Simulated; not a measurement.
According to DFT-r²SCAN+D4 with PAW potentials, S in the monoclinic phase (P2/c; Pearson symbol mP32) relaxes to a = 8.193 Å, b = 13.160 Å, c = 9.155 Å, β = 122.4°. S on 4g has 2 nearest neighbours from 2.06 Å (bent); S on 4g has 2 nearest neighbours from 2.05 Å (bent); S on 4g has 2 nearest neighbours from 2.05 Å (bent); S on 4g has 2 nearest neighbours from 2.05 Å (bent).

It is gapped at this level: 2.40 eV (smallest direct gap 2.42 eV).

The workflow started from a Materials Project entry (that database holds measured and hypothetical structures alike); the Crystallography Open Database files this formula in space group No. 13, but the cells were not matched. It is not the phase usual at ambient conditions (space group No. 70). The r²SCAN+D4 relaxation kept the symmetry of its start; whether a distortion lowers the energy is not shown.

Potentials: the earlier of the program's two PAW sets. The files were generated under PBE; for other functionals the program regenerates the frozen cores, and for LDA and PBEsol the local potential too.
